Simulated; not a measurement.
# Formation energy of BiF3-type PaH₃

Level of theory: DFT, PBEsol, scalar-relativistic, collinear spin; plane waves to 420 eV with PAW datasets, 10×10×10 k-mesh, Gaussian smearing of 0.05 eV; PAW files: the program's generated set soft_2.

The structure was built from a prototype; whether the compound forms in it isn't claimed.

It takes space group Fm-3m (No. 225, cubic). The conventional cell has a = 5.237 Å, b = 5.237 Å, c = 5.237 Å, α = 90.00°, β = 90.00°, γ = 90.00°. Pa (site symmetry m-3m) is surrounded by 8 H at 2.27 Å. H (site symmetry m-3m) has 8 H at 2.27 Å as nearest neighbours. Around H (site symmetry -43m) lie 4 Pa at 2.27 Å and 4 H at 2.27 Å. (Shells end 15 % past the nearest neighbour.)

The elements were computed in their standard states (gases as isolated molecules) with the same datasets, cutoff and functional (metals past bismuth relaxed, though not below 94.5 % of their measured volumes, the rest of the way estimated from pressure and bulk modulus). The compound's run is ferromagnetic, with site spin moments Pa 0.91; H 0.09 μB. Absolute energies hang on the potentials; compare differences alone.

Energy of the relaxed cell (4 atoms, smearing extrapolated to zero): -13514.836 eV. Elements, in eV/atom: Pa -13466.883, H -15.609.

**Question.** What is the formation energy?

**Answer.** [-13514.836 − (1 × -13466.883 + 3 × -15.609)] / 4 = -0.28 eV/atom, or -27 kJ per mole of atoms.

The value is for 0 K, without zero-point energy and without any correction for the binding of gas molecules. A negative value shows stability against the elements alone, not against other compounds or structures.

For elements this heavy, spin–orbit coupling would shift levels and gaps; it isn't included here. The run wasn't fully tested for a lower electronic state. Site moments are of spin, integrated over atomic spheres. Only parallel moments were tried, so the real magnetic order may be another.

Time and hardware: 5 of the runs behind this (inputs of 4 atoms) took 2 to 3.5 s of wall time each (median 2.1 s), on 4 threads of Arm Neoverse V2. Launch command: `dft run input.yaml --threads 4 --pin off --max-ram 4096MiB --backend cpu --events-out ev --progress --plain --runs-dir out`. The hosts were shared with other jobs. The program was a development build.
